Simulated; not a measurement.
**Calculated gradients around a point defect for MgBr2 with Ag replacing Mg**

Defect: Ag replacing Mg, cell charge -1, 24 atoms; a supercell of MgBr2 (CdI2 type, P-3m1) built from a COD entry (the entry's cell lengths or inner coordinates differ somewhat from later room-temperature determinations), with all atoms left at the host's positions.

Space group P-3m1 (No. 164); a = 7.6200, c = 12.5200 Å, γ = 120.00°.

| site | Wyckoff | site symmetry | x | y | z |
| --- | --- | --- | --- | --- | --- |
| Ag | 1a | -3m. | 0.0000 | 0.0000 | 0.0000 |
| Mg2 | 1b | -3m. | 0.0000 | 0.0000 | 0.5000 |
| Mg3 | 3e | .2/m. | 0.0000 | 0.5000 | 0.0000 |
| Mg4 | 3f | .2/m. | 0.0000 | 0.5000 | 0.5000 |
| Br9 | 6i | .m. | 0.1667 | 0.3333 | 0.1250 |
| Br10 | 6i | .m. | 0.1667 | 0.3333 | 0.6250 |
| Br13 | 2d | 3m. | 0.6667 | 0.3333 | 0.1250 |
| Br14 | 2d | 3m. | 0.6667 | 0.3333 | 0.6250 |

One atom of each set is listed.

Level of theory: DFT, PBE, plane waves and PAW, scalar-relativistic, 420 eV cutoff, Γ-centred 3×3×2 k-points, Fermi–Dirac smearing 0.01 eV, cell charge -1.

V_zz is the principal component of the electric field gradient with the largest magnitude, η = (V_xx − V_yy)/V_zz and C_Q = eQV_zz/h.

Moments used: Q(79Br) = 308.7 mb; Q(25Mg) = 199.4 mb. A dash for C_Q marks nuclei without such a moment.

The last gradient column comes from a run on the pure host: its own cell of 3 atoms at the same lattice, PBE, 10×10×6 k-points, atoms as given. Small differences can come from the two k-meshes. The host run has forces up to 0.3 eV/Å, so its positions are off equilibrium and its gradients hang on them.

Q: What gradients do the nuclei at and around the defect feel?

A: The run is not spin-polarised.

| site | atoms alike | distance (Å) | to the next image (Å) | V_zz (10²¹ V/m²) | η | C_Q (MHz) | V_zz (η) in the pure host |
| --- | --- | --- | --- | --- | --- | --- | --- |
| Ag | 1 | 0.00 | 7.62 | -0.57 | 0.00 | – | Mg -0.013 (0.00) |
| Br9 | 6 | 2.70 | 6.03 | -6.11 | 0.01 | -45.6 | -0.78 (0.00) |
| Mg3 | 3 | 3.81 | 3.81 | 0.27 | 0.21 | 1.30 | -0.013 (0.00) |
| Br13 | 2 | 4.67 | 4.67 | 0.12 | 0.00 | 0.912 | -0.78 (0.00) |
| Br10 | 6 | 5.18 | 7.48 | -1.52 | 0.15 | -11.3 | -0.78 (0.00) |
| Mg2 | 1 | 6.26 | 6.26 | 0.006 | 0.00 | 0.027 | -0.013 (0.00) |
| Br14 | 2 | 6.43 | 6.43 | -1.75 | 0.00 | -13.0 | -0.78 (0.00) |
| Mg4 | 3 | 7.33 | 7.33 | -0.042 | 0.21 | -0.202 | -0.013 (0.00) |

Against the pure host, among the host's own atoms, the gradient tensor moves most on Br9 at 2.70 Å, by 6.19 along its most changed direction (V_zz from -0.78 to -6.11, now along another axis); on Mg4, the farthest listed (7.33 Å), it moves by 0.05. On Br9 the largest value lies along another axis than in the host, so the two V_zz can't be compared directly. On Br13 the defect's part outweighs the host's, and V_zz turns sign along the same axis.

The impurity has 6 Br at 2.70 Å.

The defect repeats with the cell of 24 atoms, so it feels its images. Mg3, Br13, Mg2, Br14 and Mg4 lie about as near to a second image as to the first, so V_zz and η there (zeros too) aren't those beside a lone defect. A uniform background compensates the cell's charge. Without spin–orbit coupling (the program notes it for Ag) the gradients can shift by some per cent, and by up to a factor of two, as the program warns. The neighbours have not yet relaxed around the defect (largest force 0.76 eV/Å), and relaxing can change the values around it severalfold.

Cost: of two timed runs behind this (inputs of 3 to 24 atoms), the shorter needed 5.7 s of wall time and the longer 46 s, on one thread of Arm Neoverse V2. Launch command: `dft run input.yaml --threads 1 --pin off --max-ram 3072MiB --backend cpu --events-out ev --progress --plain --runs-dir out`. The machines were shared, and the program was a development build.
